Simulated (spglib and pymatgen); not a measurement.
## BaS: a form to analyse

A powder of BaS is cubic.

Simulated powder pattern, Cu Kα1, λ = 1.54056 Å (kinematic, ideal powder, no thermal factors, no anomalous dispersion; the 18 strongest lines at most, above 1 %, up to 2θ = 90°):

| 2θ (°) | I/Imax (%) |
|---|---|
| 23.87 | 65 |
| 27.63 | 100 |
| 39.47 | 75 |
| 46.66 | 34 |
| 48.86 | 26 |
| 57.06 | 12 |
| 62.72 | 14 |
| 64.55 | 34 |
| 71.60 | 25 |
| 76.69 | 11 |
| 84.97 | 8.2 |
| 89.88 | 11 |

Q: What lattice and cell parameters give these lines?

A: With 1/d² = (h² + k² + l²)/a², the values of sin²θ stand in the ratios 3 : 4 : 8 : 11 : 12 : 16 : 19 : 20 : 24 : 27 : 32 : 35. Centring F, a = b = c = 6.451 Å, α = β = γ = 90.00°. Lines: 23.87° (111), 27.63° (200), 39.47° (220), 46.66° (311), 48.86° (222), 57.06° (400), 62.72° (331), 64.55° (420), 71.60° (422), 76.69° (511)+(333), 84.97° (440), 89.88° (531). The structure behind the pattern has space group Fm-3m (No. 225); the lines alone need not fix it.

Coordinates from mp-1500 of the Materials Project (computed, not measured). By spglib and pymatgen, symprec 0.01 Å.
